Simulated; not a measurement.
PbSe (rock salt, Fm-3m) under volume change, the unnamed program at the HSE06 level (PAW), scaled uniformly.

```tsv
V (Å³/atom)	E − E(relaxed) (meV/atom)	P (GPa)	gap on the k-mesh (eV)
26.724	(withheld)	(withheld)	(withheld)
27.605	18.7	3.59	0.53
28.486	(withheld)	(withheld)	(withheld)
29.367	0.0	-0.01	0.78
30.249	4.0	-1.41	0.88
31.130	15.1	-2.61	0.97
32.011	32.3	-3.63	1.06
```

Task: What belongs in the gaps?

Result: 
- 26.724, E − E(relaxed) (meV/atom): 44.6
- 26.724, P (GPa): 5.88
- 26.724, gap on the k-mesh (eV): 0.38
- 28.486, E − E(relaxed) (meV/atom): 4.4
- 28.486, P (GPa): 1.65
- 28.486, gap on the k-mesh (eV): 0.66

Task: What does a third-order Birch–Murnaghan fit give for V₀, B₀ and B′?

Result: V₀ = 29.36 Å³/atom, B₀ = 50.8 GPa, B′ = 4.4.

Task: How does the gap respond to pressure near equilibrium?

Result: dE_g/d ln V ≈ 3.7 eV, so dE_g/dP = −(dE_g/d ln V)/B₀ ≈ -72 meV/GPa (for the gap sampled on this mesh).

The cell was relaxed with HSE06 under the symmetry of its start. Spin–orbit coupling is left out wherever it is not named.

Potentials: the later of the program's two PAW sets.
